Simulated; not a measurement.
Relaxed-ion elastic tensor of MgSe (zinc blende, F-43m) in GPa (Voigt order), the unnamed program at the LDA level (PAW); density 3.39 g/cm³, 25.30 Å³ per atom.

```json
[
 {"": "1", "1": "62.4", "2": "45.1", "3": "45.1", "4": "0.0", "5": "0.0", "6": "0.0"},
 {"": "2", "1": "45.1", "2": "62.4", "3": "45.1", "4": "0.0", "5": "0.0", "6": "0.0"},
 {"": "3", "1": "45.1", "2": "45.1", "3": "62.4", "4": "0.0", "5": "0.0", "6": "0.0"},
 {"": "4", "1": "0.0", "2": "0.0", "3": "0.0", "4": "23.4", "5": "0.0", "6": "0.0"},
 {"": "5", "1": "0.0", "2": "0.0", "3": "0.0", "4": "0.0", "5": "23.4", "6": "0.0"},
 {"": "6", "1": "0.0", "2": "0.0", "3": "0.0", "4": "0.0", "5": "0.0", "6": "23.4"}
]
```

Q: Is the crystal mechanically stable?

A: Yes: the smallest eigenvalue of C is 17.3 GPa.

Q: Work out the Voigt, Reuss and Hill averages.

A: K_V = 50.9, K_R = 50.9, K_H = 50.9; G_V = 17.5, G_R = 13.9, G_H = 15.7 GPa.

Q: Give Young's modulus, Poisson's ratio, Pugh's ratio and the universal anisotropy index.

A: E = 9KG/(3K + G) = 42.7 GPa; ν = 0.36; K/G = 3.24 (ductile by the Pugh limit of 1.75); A_U = 5G_V/G_R + K_V/K_R − 6 = 1.29.

Q: Estimate the sound speeds and the Debye temperature.

A: v_l = √((K + 4G/3)/ρ) = 4600 m/s, v_t = √(G/ρ) = 2150 m/s, mean 2420 m/s; Θ = (h/k)(3n/4πV)^(1/3) v_m = 246 K.

Q: Give the Zener ratio and Young's modulus along [100], [110] and [111].

A: A = 2C44/(C11 − C12) = 2.71; 1/E = S11 − 2(S11 − S12 − S44/2)Γ with Γ = 0, 1/4, 1/3 gives 24.5, 44.4, 60.8 GPa.

The first step of the workflow began from a Materials Project structure, measured or hypothetical; the Crystallography Open Database copy checked does not list it. COD files the formula under space group No. 225. Its standing as an ambient phase is unchecked. The cell was relaxed with LDA under the symmetry of its start; whether a distortion lowers the energy is not shown.

Potentials: the later of the program's two PAW sets.
